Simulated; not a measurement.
Input file for the program:

Input:
```yaml
crystal:
  lattice:
    - [0.0, 3.3839409658, 3.3839409658]
    - [3.3839409658, 0.0, 3.3839409658]
    - [3.3839409658, 3.3839409658, 0.0]
  atoms:
    - { symbol: Mg, position: [0.0, 0.0, 0.0] }
    - { symbol: Mg, position: [0.25, 0.25, 0.25] }
kpoints:
  mp_grid: { grid: [22, 22, 22] }
hamiltonian:
  xc: pbesol
  pseudopotentials: { paw: { folder: ./paw }, kind: paw }
scf:
  occupations: { method: fermi_dirac, width: 0.1 }
elastic: { mode: relaxed_ion, stencil: two_point, amplitude: 0.005, f_tol: 0.0005 }
```

Output (shortened):

```
Pseudopotential: Mg, paw, valence charge 10
Functional definition: PBEsol
Crystal: 2 atoms, lattice volume = 77.499 Å³
Basis set: ecut = 420 eV, 1459 PW (Γ), exchange–correlation on 72×72×72 points (8 copies of the dense FFT grid, shifted against one another)
Bands: 14, of which v1, the nominal top of the filled ones, is band 10 counted from 1 (9 counted from 0)
Symmetry: 48 space group operations
Space group: Fd-3m (ITA 227), of the structure as read, at distance tolerance 4.3e-5 Å
k-points: 328 of 10648
SCF 1 converged in 10 iterations: F = -3822.470905 eV  dr2 = 2.17e-14
Crystal: 2 atoms, lattice volume = 77.112 Å³
Symmetry: 16 space group operations
k-points: 834 of 10648
SCF 2 converged in 8 iterations: F = -3822.470720 eV  dr2 = 5.21e-14
Crystal: 2 atoms, lattice volume = 77.887 Å³
Basis set: ecut = 420 eV, 1467 PW (Γ), exchange–correlation on 72×72×72 points (8 copies of the dense FFT grid, shifted against one another)
SCF 3 converged in 7 iterations: F = -3822.471037 eV  dr2 = 2.03e-14
Crystal: 2 atoms, lattice volume = 77.499 Å³
Basis set: ecut = 420 eV, 1461 PW (Γ), exchange–correlation on 72×72×72 points (8 copies of the dense FFT grid, shifted against one another)
Symmetry: 8 space group operations
k-points: 1530 of 10648
SCF 4 converged in 10 iterations: F = -3822.470847 eV  dr2 = 1.75e-14
relax step   1: F+E_penalty+E_count = -3822.47084733 eV  Δ(F+E_penalty+E_count) = +0.000e0 eV  max|allowed force component| = 2.278e-2 eV/Å  Δτ_max = 0.0000 Å  (10 SCF iters, accepted)
Crystal: 2 atoms, lattice volume = 77.499 Å³
SCF 5 converged in 8 iterations: F = -3822.470968 eV  dr2 = 6.99e-14
relax step   2: F+E_penalty+E_count = -3822.47096811 eV  Δ(F+E_penalty+E_count) = -1.208e-4 eV  max|allowed force component| = 8.726e-3 eV/Å  Δτ_max = 0.0038 Å  (8 SCF iters, accepted)
Crystal: 2 atoms, lattice volume = 77.499 Å³
SCF 6 converged in 8 iterations: F = -3822.470989 eV  dr2 = 1.72e-14
relax step   3: F+E_penalty+E_count = -3822.47098888 eV  Δ(F+E_penalty+E_count) = -2.077e-5 eV  max|allowed force component| = 1.573e-6 eV/Å  Δτ_max = 0.0024 Å  (8 SCF iters, accepted)
Crystal: 2 atoms, lattice volume = 77.499 Å³
SCF 7 converged in 3 iterations: F = -3822.470989 eV  dr2 = 6.78e-14
Crystal: 2 atoms, lattice volume = 77.499 Å³
SCF 8 converged in 10 iterations: F = -3822.470847 eV  dr2 = 1.75e-14
relax step   1: F+E_penalty+E_count = -3822.47084733 eV  Δ(F+E_penalty+E_count) = +0.000e0 eV  max|allowed force component| = 2.278e-2 eV/Å  Δτ_max = 0.0000 Å  (10 SCF iters, accepted)
Crystal: 2 atoms, lattice volume = 77.499 Å³
SCF 9 converged in 9 iterations: F = -3822.470989 eV  dr2 = 1.68e-14
relax step   2: F+E_penalty+E_count = -3822.47098888 eV  Δ(F+E_penalty+E_count) = -1.415e-4 eV  max|allowed force component| = 2.533e-6 eV/Å  Δτ_max = 0.0062 Å  (9 SCF iters, accepted)
Crystal: 2 atoms, lattice volume = 77.499 Å³
SCF 10 converged in 3 iterations: F = -3822.470989 eV  dr2 = 6.44e-14
SCF converged after 10 iterations
Free energy (F): -3822.470905 eV
Harris-Foulkes:  -3822.470905 eV  (|F-HF|=0.00e0)
Internal energy: -3822.427536 eV  (E = F + TS)
E sigma→0 (E₀):  -3822.449220 eV
Entropy (-TS):   -0.043369 eV (-21.684 meV/atom)
Fermi energy:    1.940504 eV
--- Per-component energies (eV) ---
  E_band       = -789.628462
  E_kinetic    = 135.640358
  E_local      = -3983.983524  (includes V_loc(G=0)·N_el)
  E_nonlocal   = 394.107533
  E_hartree    = 1408.015227
  E_xc         = -48.725410
  E_vxc        = -63.138487  (∫ρ·V_xc dr)
  E_paw        = -581.480120  (= ΣΔE_a)
  E_vpaw       = -88.284491  (= ΣTr[D̂ρ^β])
  E_aug_tail   = -0.000304  (compensation charges beyond the density's cutoff)
  E_ewald      = -1146.119020
  E_core_change = 0.117725  (= ΣΔE_core)
  E_smearing   = -0.043369  (= −TS)
  E_closure    = 0.000000  (closes the sum)
  Σ components = -3822.470905   (vs F -3822.470905, Δ=0.00e0)
--- Forces (eV/Å), atoms counted from 1 ---
  atom   1  Mg     0.00000000     0.00000000     0.00000000
  atom   2  Mg     0.00000000     0.00000000     0.00000000
  max |Σ_I F_I| component: 4.63e-17 eV/Å
--- Stress (GPa, compression-positive) ---
        0.065684       0.000000       0.000000
        0.000000       0.065684       0.000000
        0.000000       0.000000       0.065684
  P = ⅓ Tr σ = 0.0657 GPa (0.657 kbar)
--- Band table (eV; the first three rows and the last of 328) ---
  k-point 0: bands = ["-74.0939", "-74.0875", "-41.0480", "-41.0480", "-41.0480", "-41.0253", "-41.0253", "-41.0253", "-3.1098", "5.2299", "5.2299", "5.2299", "6.2740", "6.2740"]
  k-point 1: bands = ["-74.0939", "-74.0875", "-41.0481", "-41.0481", "-41.0480", "-41.0253", "-41.0252", "-41.0252", "-3.0905", "4.9702", "5.1798", "5.1798", "6.3422", "6.3422"]
  k-point 2: bands = ["-74.0938", "-74.0876", "-41.0482", "-41.0482", "-41.0479", "-41.0254", "-41.0251", "-41.0251", "-3.0328", "4.4332", "5.0612", "5.0612", "6.4396", "6.5084"]
  k-point 327: bands = ["-74.0907", "-74.0907", "-41.0520", "-41.0520", "-41.0368", "-41.0368", "-41.0214", "-41.0214", "0.1063", "0.1063", "1.8446", "1.8446", "6.9099", "6.9099"]
--- Elastic constants: 2 strain directions × 2 members + reference (group order 48) ---
  dense FFT box of the reference and of every strained cell: 36×36×36
  strains applied: 11, 23; error gains: componentwise 1.00 (the most a stress slope's error grows in a printed constant), spectral 1.73 (1 for all six strains …
  C = ∂σ_k/∂η_j (tension-positive GPa; Voigt order 11 22 33 23 13 12):
         4.330     16.149     16.149      0.000      0.000      0.000
        16.149      4.330     16.149      0.000      0.000      0.000
        16.149     16.149      4.330      0.000      0.000      0.000
         0.000      0.000      0.000    -13.990      0.000      0.000
         0.000      0.000      0.000      0.000    -13.990      0.000
         0.000      0.000      0.000      0.000      0.000    -13.990
  reference stress σ⁰ (GPa):     -0.066     -0.066     -0.066      0.000      0.000      0.000
  moduli (Voigt/Reuss/Hill, GPa): K = 12.21/12.21/12.21   G = -10.76/-9.04/-9.90   E = -40.70   ν = 1.056
  mechanically stable: NO (min eigenvalue of sym C = -13.99 GPa)
  strain η (Voigt 11):  stress-route row diagonal C_11 = 4.33 GPa, energy-path curvature d²(F+E_count+ΔE)/dδ²/Ω₀ = 4.34 GPa
         δ    σ_11 (GPa)             F (eV)   n_scf  n_hpsi   n_pw
    -5.000e-3      -0.0870       -3822.4707197       8  234799   1530   relax 0 steps, max|allowed force component| 1.11e-16 eV/Å
     5.000e-3      -0.0437       -3822.4710369       7  189768   1548   relax 0 steps, max|allowed force component| 1.11e-16 eV/Å
  strain η (Voigt 23):  stress-route row diagonal C_44 = -13.99 GPa, energy-path curvature d²(F+E_count+ΔE)/dδ²/Ω₀ = -13.95 GPa
         δ    σ_23 (GPa)             F (eV)   n_scf  n_hpsi   n_pw
    -5.000e-3       0.0699       -3822.4709889       3  260695   1534   relax 3 steps, max|allowed force component| 1.57e-6 eV/Å
     5.000e-3      -0.0699       -3822.4709889       3  260176   1534   relax 2 steps, max|allowed force component| 2.53e-6 eV/Å
```

Cost: around 14 core-minutes (rough) on shared cores.

The start of the workflow was typed in or built on a structure type; neither database checked (COD, Materials Project) lists it. It is not the phase usual at ambient conditions (space group No. 194). The cell was relaxed with PBEsol under the symmetry of its start. At this level the phase is mechanically unstable. As this level gives no gap, shear constants depend on the k-mesh and smearing (Fermi–Dirac, 0.1 eV here).

Potentials: the earlier of the program's two PAW sets. The files were generated under PBE; for other functionals the program regenerates the frozen cores, and for LDA and PBEsol the local potential too.

The program is a plane-wave DFT code.
